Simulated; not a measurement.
SrMgF$_{4}$:
```cif
data_F16Mg4Sr4
_chemical_formula_sum 'Sr4 Mg4 F16'
_space_group_name_H-M_alt 'Cmc21'
_space_group_IT_number 36
_space_group_name_Hall 'C 2c -2'
_cell_length_a 3.92955
_cell_length_b 14.48101
_cell_length_c 5.60540
_cell_angle_alpha 90.000
_cell_angle_beta 90.000
_cell_angle_gamma 90.000
loop_
_space_group_symop_operation_xyz
  'x, y, z'
  '-x, -y, z+1/2'
  '-x, y, z'
  'x, -y, z+1/2'
  'x+1/2, y+1/2, z'
  '-x+1/2, -y+1/2, z+1/2'
  '-x+1/2, y+1/2, z'
  'x+1/2, -y+1/2, z+1/2'
loop_
_atom_site_label
_atom_site_type_symbol
_atom_site_symmetry_multiplicity
_atom_site_Wyckoff_symbol
_atom_site_fract_x
_atom_site_fract_y
_atom_site_fract_z
_atom_site_occupancy
Sr1 Sr 4 a 0.00000 0.65978 0.03930 1
Mg1 Mg 4 a 0.00000 0.08397 0.59491 1
F1 F 4 a 0.00000 0.16140 0.30822 1
F2 F 4 a 0.00000 0.03525 0.93369 1
F3 F 4 a 0.00000 0.20212 0.78724 1
F4 F 4 a 0.00000 0.41421 0.11964 1
```
(The calculation used a cell of 12 atoms; values per cell refer to that cell.)

Relaxed at zero pressure with PBEsol (plane waves, PAW).

Q: The volume is lowered by 3 % and shape and atoms relax at that volume. What pressure results, and how do the axes share the change?

A: 2.2 GPa; a -0.5 %, b -1.5 %, c -1.0 %; the energy rises by 3 meV/atom.

Q: The gap sampled on the k-mesh is 6.81 eV before. And after?

A: 6.98 eV.

Q: Give the new structure.

A: 
Space group Cmc2₁ (No. 36); a = 3.911 Å, b = 14.258 Å, c = 5.549 Å, α = β = γ = 90.00°

```csv
atom,site,symmetry,x,y,z
Sr,4a,m..,0.0000,0.6583,0.0404
Mg,4a,m..,0.0000,0.0848,0.5946
F,4a,m..,0.0000,0.1631,0.3083
F,4a,m..,0.0000,0.0355,0.9341
F,4a,m..,0.0000,0.2030,0.7893
F,4a,m..,0.0000,0.4154,0.1162
```

The phase is kept; no other phase was compared at this pressure.

Space group Cmc2_1. The first step of the workflow began from a Materials Project structure, measured or hypothetical; the Crystallography Open Database files this formula in space group No. 36, but the cells were not matched. Whether it is the stable phase at ambient conditions was not checked. The PBEsol relaxation kept the symmetry of its start; of distortions, only those at the zone centre were tested. Spin–orbit coupling is left out wherever it is not named.

Potentials: the later of the program's two PAW sets.
